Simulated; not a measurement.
## Property card for two-dimensional Ag

Ag:
```
Ag
1.0
    2.78915     0.00000     0.00000
   -1.39457     2.41547     0.00000
    0.00000     0.00000    26.00000
Ag
1
Direct
  0.00000   0.00000   0.50000
```
The layer is periodic in x and y and isolated along z.

Method: DFT-PBE with PAW potentials. Lattice and atoms are relaxed at this level; other levels are named.

**Structure**

```json
{
 "In-plane lattice": "a = 2.789 Å",
 "distance_between_the_outermost_nuclei": "0.00 Å"
}
```

**Electronic structure**

```json
{
  "electronic_character": "metallic",
  "work_function": "4.54 eV on a 24 × 24 k-mesh, 4.62 eV with the Fermi level from a 42 × 42 mesh",
  "Gap with spin–orbit coupling": "none"
}
```

Space group P6/mmm (flat triangular-type). The layer was typed in or built on a layer type; whether it exists free-standing was not checked. It is flat by the symmetry kept. Symmetry was held in the PBE relaxation; its stability against distortions is not shown here. No spin polarisation was allowed. Spin–orbit coupling is left out wherever it is not named.

Potentials: the later of the program's two PAW sets.
